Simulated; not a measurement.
MnS (nearly rock salt) was relaxed and computed twice (plane waves, PAW), once with HSE06 and once with PBE.

```csv
,run 1,run 2
cell,"a = 3.6880 Å, b = 3.6880 Å, c = 8.9825 Å, α = 90.00°, β = 90.00°, γ = 120.00°","a = b = 3.641 Å, c = 8.827 Å, α = β = 90.00°, γ = 120.00°"
gap (eV),2.94,0.71
spin order and moments (μB),antiferromagnetic; net 0.00 per atom; largest site about 4.6,antiferromagnetic; net 0.00 per atom; largest site about 4.3
```

### Question
Which run used which functional?

### Answer
Run 1 is HSE06, run 2 is PBE.

Spin orders computed, not proven ground states: MnS, nearly rock salt with HSE06 antiferromagnetic; MnS, nearly rock salt with PBE antiferromagnetic. All cells were relaxed under the symmetry of their starts (and spin orders); stability against distortions was not tested throughout.

Potentials: the later of the program's two PAW sets.

The program is a plane-wave DFT code.
